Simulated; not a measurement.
Sb in Fd-3m

```cif
data_Sb8
_chemical_formula_sum 'Sb8'
_space_group_name_H-M_alt 'Fd-3m :1'
_space_group_IT_number 227
_space_group_name_Hall 'F 4d 2 3 -1d'
_cell_length_a 6.99199
_cell_length_b 6.99199
_cell_length_c 6.99199
_cell_angle_alpha 90.000
_cell_angle_beta 90.000
_cell_angle_gamma 90.000
loop_
_atom_site_label
_atom_site_type_symbol
_atom_site_symmetry_multiplicity
_atom_site_Wyckoff_symbol
_atom_site_fract_x
_atom_site_fract_y
_atom_site_fract_z
_atom_site_occupancy
Sb1 Sb 8 a 0.00000 0.00000 0.00000 1
```

Question: Decompose the zone-centre vibrations into irreducible representations and say which are IR or Raman active.

Answer: Point group m-3m, 2 atoms in the primitive cell, 6 modes. Γ = T2g + T1u. Acoustic: T1u. IR active: none. Raman active: T2g. Silent: none. (Labels as in phonopy's character tables, standard setting.)

Relaxed structure: PBE, not spin-polarised, no dispersion term. The cell is a decorated prototype, which may or may not be a known phase. By spglib and pymatgen, symprec 0.01 Å.
